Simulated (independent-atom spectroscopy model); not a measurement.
Calculated thin-foil intensities (RBEB ionisation, xraylib yields and rates) for an ideal detector. Only a fixed set of main lines is modelled (Kα, Kβ; from Sc Lℓ, Lη, Lα, Lβ1-4,6,15, Lγ1-3; from Gd Mα and Mβ, which are rough), and Siegbahn partners within 80 eV are merged at their weighted mean. Lines under 0.5 % are left out. Conditions: 200 keV beam, spectrum up to 20 keV.

Q: Which composition gives this spectrum?

```tsv
energy (keV)	relative intensity
0.525	100.0
1.582	2.0
1.649	0.76
1.806	51.0
1.872	21.9
1.943	3.0
2.010	43.7
2.136	1.9
3.954	0.87
4.465	22.5
4.827	10.0
4.897	4.0
5.157	3.6
5.531	1.6
5.804	0.90
14.142	29.8
15.832	4.7
16.085	0.61
```

In this model the signal per atom, relative to the largest, is 0.490 for the peak at 0.525, 1.00 for the peak at 1.806, 0.856 for the peak at 2.010, 0.882 for the peak at 4.465.

A. Ba₂Sr₂P₃O₉
B. BaSr₂P₂O₈
C. Ba₂Sr₂P₂O₇
D. Ba₂SrP₂O₈

A: B. Assignments: 0.525 O Kα1,2, 1.582 Sr Lℓ, 1.649 Sr Lη, 1.806 Sr Lα1,2, 1.872 Sr Lβ1, 1.943 Sr Lβ3,4, 2.010 P Kα1,2, 2.136 P Kβ1,3, 3.954 Ba Lℓ, 4.465 Ba Lα1,2, 4.827 Ba Lβ1, 4.897 Ba Lβ3,4, 5.157 Ba Lβ2,15, 5.531 Ba Lγ1, 5.804 Ba Lγ2,3, 14.142 Sr Kα1,2, 15.832 Sr Kβ1,3, 16.085 Sr Kβ2. Intensity over signal per atom gives O 100.0/0.490 ≈ 200, Sr 51.0/1.00 ≈ 51, P 43.7/0.856 ≈ 51, Ba 22.5/0.882 ≈ 26, in the ratio 8 : 2 : 2 : 1.
